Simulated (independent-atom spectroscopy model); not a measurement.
Electron backscattering and penetration of ErV₂Fe₁₀

Material: ErV₂Fe₁₀, density 8.196 g/cm³ (from a DFT-relaxed cell). Monte Carlo simulation with 6000 electron tracks, free-atom Dirac elastic cross sections and the Joy-Luo stopping power; no straggling, secondaries or channelling.

Beam tilt 70° from the normal.

```
beam (keV)  backscatter coefficient  mean exit energy / beam energy  depth holding 99 % of tracks (nm)  median deposition depth (nm)  radius holding 90 % of exits (nm)
         7                     0.60                            0.81                                170                            41                                110
        25                     0.60                            0.82                               1400                           360                                870
        50                     0.59                            0.83                               4500                          1200                               2700
```

Run: 1.9 s of CPU time on 1 thread of Intel(R) Xeon(R) Processor @ 2.60GHz (shared host), peak memory 0.87 GiB.
